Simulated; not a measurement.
Crystals of one structure type (rock salt) and one family of elements, relaxed and computed with DFT-PBEsol with PAW potentials.

```json
[
 {"crystal": "ScBi", "V (Å³/atom)": "26.20", "highest Γ mode, no LO–TO term (cm⁻¹)": "196"},
 {"crystal": "LaP", "V (Å³/atom)": "26.71", "highest Γ mode, no LO–TO term (cm⁻¹)": "?"},
 {"crystal": "LuSb", "V (Å³/atom)": "26.96", "highest Γ mode, no LO–TO term (cm⁻¹)": "147"},
 {"crystal": "LaAs", "V (Å³/atom)": "28.52", "highest Γ mode, no LO–TO term (cm⁻¹)": "131"},
 {"crystal": "YSb", "V (Å³/atom)": "28.61", "highest Γ mode, no LO–TO term (cm⁻¹)": "169"},
 {"crystal": "LaSb", "V (Å³/atom)": "33.58", "highest Γ mode, no LO–TO term (cm⁻¹)": "127"},
 {"crystal": "LaBi", "V (Å³/atom)": "35.24", "highest Γ mode, no LO–TO term (cm⁻¹)": "110"}
]
```

**Question.** Fit a straight line to ln ω against ln V and predict the withheld value.

**Answer.** Least squares on the 6 shown rows: ln ω = -1.44 × ln V + (9.851), with a scatter of 11 %. For LaP this gives 167. The run itself gave 173, within the scatter.

Standing as an ambient phase not checked: ScBi, rock salt; LaP, rock salt; LuSb, rock salt; LaAs, rock salt; YSb, rock salt; LaSb, rock salt; LaBi, rock salt. All cells were relaxed under the symmetry of their starts (and spin orders); stability against distortions was not tested throughout. Rows with no word on spin ran without spin polarisation. Spin–orbit coupling is left out wherever it is not named.

Potentials: the later of the program's two PAW sets.
